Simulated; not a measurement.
MgTe:
```
CELL_PARAMETERS angstrom
      4.19881     0.00000     0.00000
     -2.09940     3.63627     0.00000
      0.00000     0.00000     6.83771
ATOMIC_POSITIONS crystal
  Mg 0.00000 0.00000 0.00000
  Mg 0.00000 0.00000 0.50000
  Te 0.33333 0.66667 0.25000
  Te 0.66667 0.33333 0.75000
```

Relaxed with HSE06. Special points in fractions of this cell's reciprocal vectors: Γ (0.000, 0.000, 0.000); M (0.500, 0.000, 0.000); K (0.333, 0.333, 0.000); A (0.000, 0.000, 0.500); L (0.500, 0.000, 0.500); H (0.333, 0.333, 0.500).

**Question.** List the band energies nearest the valence-band maximum at these points for HSE06 (plane waves, PAW).

**Answer.** In eV from the valence-band maximum; about four levels below and three above (degenerate sets whole), none deeper than 8.9 eV; points with the same levels are listed once.

```
k                         below                          above
-  ----------------------------  -----------------------------
Γ  -0.64 -0.64 -0.17 -0.17 0.00                 2.77 3.73 5.92
M       -3.20 -2.09 -2.01 -0.65                 2.94 3.14 4.06
K       -3.08 -3.08 -2.39 -2.39            1.50 6.72 7.02 7.02
A       -0.40 -0.40 -0.40 -0.40  3.80 3.80 5.83 5.83 5.83 5.83
L       -1.63 -1.63 -1.49 -1.49            2.84 2.84 4.34 4.34
H       -3.99 -3.99 -0.78 -0.78            4.18 4.18 4.22 4.22
```

Space group P6_3/mmc (NiAs type). A made-up cell: these elements were put on the sites of a structure type; the Crystallography Open Database copy checked does not list it. COD files the formula under space group No. 186. Its standing as an ambient phase is unchecked. The cell was relaxed with HSE06 under the symmetry of its start; its stability against distortions is not shown here. The hybrid was solved on a coarse mesh, the path and, where they were found, the r²SCAN edge points; its band edges are the extreme levels among these. Scalar-relativistic: spin–orbit coupling is off unless named, which matters more the heavier the elements.

Potentials: the later of the program's two PAW sets.
